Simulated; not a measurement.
LaC$_{2}$ (MoSi2 or CaC2 type, space group No. 139) under volume change, the unnamed program at the PBE level (PAW), shape and atoms relaxed at each volume.

```csv
V (Å³/atom),E − E(relaxed) (meV/atom),P (GPa)
15.569,45.4,10.33
16.082,19.0,6.30
16.595,4.5,2.88
17.109,0.0,0.00
17.622,4.0,-2.42
18.135,(withheld),(withheld)
18.648,(withheld),(withheld)
```

Task: Some entries are withheld; supply them.

Result: 
- 18.648, E − E(relaxed) (meV/atom): 32.2
- 18.648, P (GPa): -6.17
- 18.135, E − E(relaxed) (meV/atom): 15.1
- 18.135, P (GPa): -4.46

Task: What does a third-order Birch–Murnaghan fit give for V₀, B₀ and B′?

Result: V₀ = 17.11 Å³/atom, B₀ = 87.7 GPa, B′ = 4.7.

Space group I4/mmm (MoSi2 or CaC2 type). The workflow started from an entry of the Crystallography Open Database (COD). Its standing as an ambient phase is unchecked. The cell was relaxed with PBE under the symmetry of its start; its stability against distortions is not shown here. Scalar-relativistic: spin–orbit coupling is off unless named, which matters more the heavier the elements.

Potentials: the later of the program's two PAW sets.
